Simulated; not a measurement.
Crystals of one structure type (CsCl type) and one family of elements, relaxed and computed with plane-wave PAW PBE.

| crystal | V (Å³/atom) | B₀ by P(V) fit (GPa) |
|---|---|---|
| AlN | 8.92 | 190 |
| GaN | 10.31 | 148 |
| BAs | 12.70 | 103 |
| AlP | 15.17 | 90.5 |
| GaP | 16.65 | ? |
| InP | 20.50 | 63.9 |
| GaSb | 23.62 | 47.1 |

Q: Fit a straight line to ln B₀ against ln V and predict the withheld value.

A: Least squares on the 6 shown rows: ln B₀ = -1.34 × ln V + (8.131), with a scatter of 5 %. For GaP this gives 78.4. The run itself gave 70.6, further off than the typical scatter. With so few points and so rough a line, this miss alone does not show that GaP is a special case.

Constructed cells (a structure type filled with these elements, in neither database checked): AlN, CsCl type; GaN, CsCl type; GaP, CsCl type; InP, CsCl type; GaSb, CsCl type. Typed or built starts, not in the databases checked: BAs, CsCl type; AlP, CsCl type. Not the usual ambient phase: AlN, CsCl type; GaN, CsCl type; BAs, CsCl type; AlP, CsCl type; GaP, CsCl type; InP, CsCl type; GaSb, CsCl type. All cells were relaxed under the symmetry of their starts (and spin orders); stability against distortions was not tested throughout. Scalar-relativistic: spin–orbit coupling is off unless named, which matters more the heavier the elements.

Potentials: the earlier of the program's two PAW sets.
